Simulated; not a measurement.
Relaxed FeS$_{2}$ (marcasite type, space group Pnnm):

```
FeS2
1.0
    4.36732     0.00000     0.00000
    0.00000     5.33312     0.00000
    0.00000     0.00000     3.34446
Fe S
2 4
Cartesian
  0.00000   0.00000   0.00000
  2.18366   2.66656   1.67223
  0.90467   1.99681   0.00000
  3.08833   0.66976   1.67223
  1.27899   4.66337   1.67223
  3.46265   3.33632   0.00000
```

In each cell atom 4 (S, nearest neighbour Fe at 2.192 Å; its periodic images, 3.3 Å or more away, move with it) moves by s·(0.000, 0.000, 1.000) (along Cartesian z), the rest being held.

The numbers are results of PBEsol (plane waves to 420 eV, PAW, scalar-relativistic), not measurements. k mesh 6×5×8 (Γ-centred), Fermi-Dirac smearing 0.05 eV. Energies are smeared free energies. Left out: 2 of 11 points, with atoms too close for the PAW data. As the smearing reaches across the gap at some points, energies and forces of such displacements shift with the k mesh and the smearing. FeS2 is run without spin polarisation. FeS2 was relaxed with its symmetry unable to fall. Relaxed FeS2 has the space group of a phase filed in the COD or a table of measured cells, and wasn't matched to it further. The zero of ΔE is the undisplaced structure. The last digit holds for this mesh only.

```tsv
s (Å)	ΔE (meV/cell)
-0.528	withheld
-0.396	1016.4
-0.264	450.6
-0.132	112.0
0.000	0.0
0.132	112.0
0.264	450.6
0.396	1016.4
0.528	withheld
```

Fit an even polynomial form (powers 2, 4, 6) to the given rows and predict ΔE at s = 0.528.

Least squares on the 7 given rows: ΔE = (6411)·s² + (1043)·s⁴ + (-3781)·s⁶, in meV/cell with s in Å; root-mean-square residual 0.01 meV/cell. At 0.528 the fit gives 1786.4 meV/cell; the calculation gives 1783.3 meV/cell, so the extrapolation is off by 3.1 (+0.2 %). The quadratic term alone would give 1787.3 meV/cell.

(For displaced atoms, the force is minus the slope of the energy, and its curvature is a force constant, which sets phonon frequencies.)
